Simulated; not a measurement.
A starting guess for EuMoS2:

```yaml
crystal:
  lattice:
    - [3.17000, 0.00000, 0.00000]
    - [-1.58500, 2.74530, 0.00000]
    - [0.00000, 0.00000, 15.54636]
  atoms:
    - { symbol: S, position: [0.66667, 0.33333, 0.64718] }
    - { symbol: Mo, position: [0.33333, 0.66667, 0.75000] }
    - { symbol: S, position: [0.66667, 0.33333, 0.85282] }
    - { symbol: Eu, position: [0.00000, 0.00000, 0.00000], spin: 7.0 }
    - { symbol: S, position: [0.33333, 0.66667, 0.14718] }
    - { symbol: Mo, position: [0.66667, 0.33333, 0.25000] }
    - { symbol: S, position: [0.33333, 0.66667, 0.35282] }
    - { symbol: Eu, position: [0.00000, 0.00000, 0.50000], spin: 7.0 }
```

### Question
What pressure and largest force component does DFT-PBE+D3(BJ) with PAW potentials find here?

### Answer
7.5 GPa and 0.35 eV/Å.

### Question
Cell and atoms are relaxed under the start's symmetry. What changes?

### Answer
The volume grows by 8.6 % and the energy changes by -160 meV/atom; space group P6_3/mmc. Structure at the end of this first relaxation, on a 12×12×3 k-mesh:
```yaml
crystal:
  lattice:
    - [3.67755, 0.00000, 0.00000]
    - [-1.83877, 3.18485, 0.00000]
    - [0.00000, 0.00000, 12.54249]
  atoms:
    - { symbol: S, position: [0.66667, 0.33333, 0.64062] }
    - { symbol: Mo, position: [0.33333, 0.66667, 0.75000] }
    - { symbol: S, position: [0.66667, 0.33333, 0.85938] }
    - { symbol: Eu, position: [0.00000, 0.00000, 0.00000] }
    - { symbol: S, position: [0.33333, 0.66667, 0.14062] }
    - { symbol: Mo, position: [0.66667, 0.33333, 0.25000] }
    - { symbol: S, position: [0.33333, 0.66667, 0.35938] }
    - { symbol: Eu, position: [0.00000, 0.00000, 0.50000] }
```

The cell is a constructed one: a structure type filled with these elements; neither database checked (COD, Materials Project) lists it. Whether it is the stable phase at ambient conditions was not checked. The cell was relaxed with PBE+D3(BJ) under the symmetry of its start; its stability against distortions is not shown here. The runs shown start from the moments given; the relaxation is ferromagnetic. Of 5 collinear orders compared afterwards in the relaxed cell, an antiferromagnetic one (the two Eu layers antiparallel, alternating along c) came out slightly lower in energy, so the ferromagnetic state is not the ground state here. The 4f shell is in the valence, and the state reached may lie above the lowest one. No Hubbard U is applied. Spin–orbit coupling is left out wherever it is not named.

Potentials: the later of the program's two PAW sets.
